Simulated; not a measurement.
With r²SCAN in a plane-wave PAW code, V$_{2}$GeC in the hexagonal phase (P6_3/mmc; V on 4f, Ge on 2d, C on 2a) relaxes to a = 3.002 Å, c = 12.025 Å. C has 6 nearest neighbours from 2.04 Å (octahedral). Its formation energy from the elements is -0.54 eV/atom, with no fitted shifts.

Electronic character: metallic (no gap). Gap from r²SCAN with spin–orbit coupling: none (metallic).

The bulk modulus is 1940 kbar. The relaxed-ion elastic constants in GPa are C11 = 306, C12 = 128, C13 = 151, C33 = 309, C44 = 165. The elastic constants imply a Debye temperature near 595 K. The highest mode at Γ lies at 665 cm⁻¹. Bader charges are V +1.28, Ge -0.79, C -1.78 e.

The workflow started from a Materials Project entry (that database holds measured and hypothetical structures alike); the Crystallography Open Database copy checked does not list it. Its standing as an ambient phase is unchecked. The cell was relaxed with r²SCAN under the symmetry of its start; of distortions, only those at the zone centre were tested. The run is not spin-polarised. As this level gives no gap, shear constants depend on the k-mesh and smearing (Fermi–Dirac, 0.1 eV here). As this level gives no gap, phonon frequencies hold no LO–TO term and depend on the k-mesh and smearing (Fermi–Dirac, 0.1 eV here). On the denser mesh and wider smearing of the elastic run this cell carries a stress of 0.5 GPa. The references for the formation energy are bcc V, diamond-type Ge and graphite, computed at this level. Spin–orbit coupling is left out wherever it is not named.

Potentials: the later of the program's two PAW sets.
